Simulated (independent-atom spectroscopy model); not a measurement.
Model calculation of the angle-resolved photoelectron peak ratio of a uniform film on a substrate, with effective attenuation lengths from TPP-2M inelastic mean free paths (nominal band gaps) corrected for elastic scattering by the single-scattering albedo, Dirac-Hartree-Slater cross sections, magic-angle geometry in the dipole approximation. Angles are from the surface normal. Film AlAs (3.33 g/cm³) on GaAs (5.32 g/cm³), photon energy 1253.6 eV, peaks Al 2s (film) and Ga 3p3/2 (substrate).

Attenuation lengths: 2.33 nm for the film peak in the film, 2.36 nm for the substrate peak in the film and 2.04 nm in the substrate.

Question: The model is R = R∞·[1 − exp(−d/(L_f cos θ))]/exp(−d/(L_s cos θ)), with L_f and L_s the lengths of the film and substrate peaks in the film, and R∞ = 0.3604 the ratio of the two bulk signals. How thick is the film?

| emission angle (°) | film/substrate ratio |
| --- | --- |
| 0 | 0.183 |
| 10 | 0.187 |
| 20 | 0.198 |
| 30 | 0.219 |
| 40 | 0.256 |
| 45 | 0.284 |
| 50 | 0.322 |
| 55 | 0.376 |

Answer: d = 0.96 nm. At normal emission 1 − exp(−d/L_f) = 0.338 and exp(−d/L_s) = 0.665, which gives R ≈ 0.183.
